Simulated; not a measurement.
**SrAl$_{2}$: reading a single point**

```yaml
crystal:
  lattice:
    - [0.00000, 4.15916, 4.15916]
    - [4.15916, 0.00000, 4.15916]
    - [4.15916, 4.15916, 0.00000]
  atoms:
    - { symbol: Sr, position: [0.12500, 0.12500, 0.12500] }
    - { symbol: Sr, position: [0.87500, 0.87500, 0.87500] }
    - { symbol: Al, position: [0.50000, 0.50000, 0.50000] }
    - { symbol: Al, position: [0.00000, 0.50000, 0.50000] }
    - { symbol: Al, position: [0.50000, 0.50000, 0.00000] }
    - { symbol: Al, position: [0.50000, 0.00000, 0.50000] }
```

Single point with r2SCAN, no spin polarisation. Cutoff 500 eV, PAW datasets, 7×7×7 Γ-centred k mesh, fermi-dirac filling (width 0.1 eV).

- Charges: Bader charges in e: Sr +1.22, Al -0.61. In the mean Sr gives up most and Al takes most.
- Formation energy: -0.28 eV an atom against the elements' usual phases (free molecules for gases, crystals otherwise, with no correction for O₂ or N₂), so it is bound against them; other compounds may still compete. Relaxing would lower it.
- At the Fermi level: It is a metal, with about 3.3 states/eV a cell as the mean within 0.25 eV of the Fermi level, mostly Al p (68 %) and Al s (14 %).
- Stress: The pressure is -1.0 GPa (compression positive), so with the atoms held at these fractions the cell would first shrink.

Origin: a known structure type with other elements, at an estimated volume, so it need not be a known compound.

The run behind this (6 atoms in its input) needed 54 s of wall time on one thread (processor not recorded). The program was a development build.
